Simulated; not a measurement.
In DFT-PBE with PAW potentials, SnO in the zinc blende structure (F-43m) relaxes to a = 5.478 Å. O has 4 nearest neighbours from 2.37 Å (tetrahedral); Sn has 4 nearest neighbours from 2.37 Å (tetrahedral). Its formation energy from the elements is -789 meV/atom, with no fitted shifts.

Electronic character: metallic (no gap). Gap from PBE with spin–orbit coupling: none (metallic).

The bulk modulus is 59.4 GPa.

The start of the workflow was typed in or built on a structure type; neither database checked (COD, Materials Project) lists it. It is not the phase usual at ambient conditions (space group No. 129). Symmetry was held in the PBE relaxation; whether a distortion lowers the energy is not shown. The volume moved by 23 % from the start of the relaxation. The references are the lowest solids computed at this level, not always the standard phases (solids in place of the gases). Spin–orbit coupling is left out wherever it is not named.

Potentials: the earlier of the program's two PAW sets.
